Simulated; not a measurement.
Relaxing a structure of AlCu

The start is a relaxed AlCu cell displaced along its unstable phonon at q = (½, ½, 0) of its primitive reciprocal cell (75i cm⁻¹), largest move 0.15 Å. The cell and all atomic positions are relaxed at zero pressure with PBEsol (plane waves to 420 eV, PAW, scalar-relativistic). The first steps use a coarse 10×10×6 k-mesh.

Initial structure:
```yaml
crystal:
  lattice:
    - [6.40419, 0.00000, 0.00000]
    - [3.20210, 3.20210, 0.00000]
    - [0.00000, 0.00000, 5.17896]
  atoms:
    - { symbol: Cu, position: [0.73076, 0.54581, 0.13253] }
    - { symbol: Cu, position: [0.26924, 0.45419, 0.13253] }
    - { symbol: Cu, position: [0.23076, 0.99266, 0.86747] }
    - { symbol: Cu, position: [0.76924, 0.00734, 0.86747] }
    - { symbol: Al, position: [0.73058, 0.54626, 0.64838] }
    - { symbol: Al, position: [0.26942, 0.45374, 0.64838] }
    - { symbol: Al, position: [0.23058, 0.99259, 0.35162] }
    - { symbol: Al, position: [0.76942, 0.00741, 0.35162] }
```

Question: How much energy is released per atom?

Answer: 0.01 eV/atom.

Question: How does the volume per atom move from start to end?

Answer: -1.1 %, from 13.28 to 13.13 Å³/atom.

Question: How do the shortest distances between atoms change?

Answer: The closest pairs of elements (up to four, under 3.6 Å), start → end: Al–Cu 2.51 → 2.50 Å; Cu–Cu 2.65 → 2.69 Å; Al–Al 2.74 → 2.76 Å.

Question: Is the relaxed structure metallic? Give its gap.

Answer: No gap (metallic).

Question: Give the final cell and atomic positions.

Answer: 
```cif
data_Al4Cu4
_chemical_formula_sum 'Cu4 Al4'
_space_group_name_H-M_alt 'Pbcm'
_space_group_IT_number 57
_space_group_name_Hall '-P 2c 2b'
_cell_length_a 5.15192
_cell_length_b 4.59538
_cell_length_c 4.43649
_cell_angle_alpha 90.000
_cell_angle_beta 90.000
_cell_angle_gamma 90.000
loop_
_atom_site_label
_atom_site_type_symbol
_atom_site_symmetry_multiplicity
_atom_site_Wyckoff_symbol
_atom_site_fract_x
_atom_site_fract_y
_atom_site_fract_z
_atom_site_occupancy
Cu1 Cu 4 d 0.13556 0.06790 0.25000 1
Al1 Al 4 d 0.65016 0.05954 0.25000 1
```

Final values are on a 9×10×11 k-mesh of the relaxed cell. No spin polarisation in the result.

The run could not lose the symmetry of its start: the end is stationary, and may be a saddle point rather than a minimum.

The relaxed structure here is a generated cell of AlCu: the first start was made by placing the elements on the sites of a structure type, and the end was not matched to a known phase here, so it may be hypothetical.
